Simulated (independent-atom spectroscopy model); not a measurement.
**Angle-resolved photoemission from 5.4 nm CaF₂ on Al₂O₃**

Calculated: angle-resolved photoelectron peak ratio of a uniform film on a substrate, with effective attenuation lengths from TPP-2M inelastic mean free paths (nominal band gaps) corrected for elastic scattering by the single-scattering albedo, Dirac-Hartree-Slater cross sections, magic-angle geometry in the dipole approximation. Angles are from the surface normal. Film CaF₂ (3.07 g/cm³) on Al₂O₃ (3.95 g/cm³), photon energy 5414.7 eV, peaks Ca 1s (film) and Al 1s (substrate).

Attenuation lengths: 3.36 nm for the film peak in the film, 8.30 nm for the substrate peak in the film and 6.94 nm in the substrate.

The ratio is R = R∞·[1 − exp(−d/(L_f cos θ))]/exp(−d/(L_s cos θ)), with L_f and L_s the first two lengths and R∞ = 1.125 the ratio of the bulk signals, which holds the third.

```csv
emission angle (°),film/substrate ratio
0,1.72
10,1.75
20,1.84
30,2.01
40,2.31
45,2.53
50,2.84
55,3.29
```
